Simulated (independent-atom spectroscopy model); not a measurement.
## Angle-resolved photoemission from 0.44 nm MgO on Si

Model calculation of the angle-resolved photoelectron peak ratio of a uniform film on a substrate, with effective attenuation lengths from TPP-2M inelastic mean free paths (nominal band gaps) corrected for elastic scattering by the single-scattering albedo, Dirac-Hartree-Slater cross sections, magic-angle geometry in the dipole approximation. Angles are from the surface normal. Film MgO (3.54 g/cm³) on Si (2.33 g/cm³), photon energy 1486.7 eV, peaks Mg 1s (film) and Si 2s (substrate).

Attenuation lengths: 0.547 nm for the film peak in the film, 2.72 nm for the substrate peak in the film and 2.75 nm in the substrate.

The ratio is R = R∞·[1 − exp(−d/(L_f cos θ))]/exp(−d/(L_s cos θ)), with L_f and L_s the first two lengths and R∞ = 2.526 the ratio of the bulk signals, which holds the third.

| emission angle (°) | film/substrate ratio |
| --- | --- |
| 0 | 1.64 |
| 10 | 1.66 |
| 20 | 1.72 |
| 30 | 1.84 |
| 40 | 2.03 |
| 45 | 2.16 |
| 50 | 2.32 |
| 55 | 2.52 |
